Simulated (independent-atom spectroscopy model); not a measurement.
Calculated: angle-resolved photoelectron peak ratio of a uniform film on a substrate, with effective attenuation lengths from TPP-2M inelastic mean free paths (nominal band gaps) corrected for elastic scattering by the single-scattering albedo, Dirac-Hartree-Slater cross sections, magic-angle geometry in the dipole approximation. Angles are from the surface normal. Film WSe₂ (8.52 g/cm³) on SiC (3.21 g/cm³), photon energy 1486.7 eV, peaks W 4d5/2 (film) and C 1s (substrate).

Attenuation lengths: 1.78 nm for the film peak in the film, 1.73 nm for the substrate peak in the film and 2.32 nm in the substrate.

Task: The model is R = R∞·[1 − exp(−d/(L_f cos θ))]/exp(−d/(L_s cos θ)), with L_f and L_s the lengths of the film and substrate peaks in the film, and R∞ = 2.321 the ratio of the two bulk signals. How thick is the film?

```
emission angle (°)  film/substrate ratio
                 0                  1.34
                10                  1.36
                20                  1.44
                30                  1.60
                40                  1.89
                45                  2.10
                50                  2.40
                55                  2.83
```

Result: d = 0.80 nm. At normal emission 1 − exp(−d/L_f) = 0.362 and exp(−d/L_s) = 0.630, which gives R ≈ 1.34.
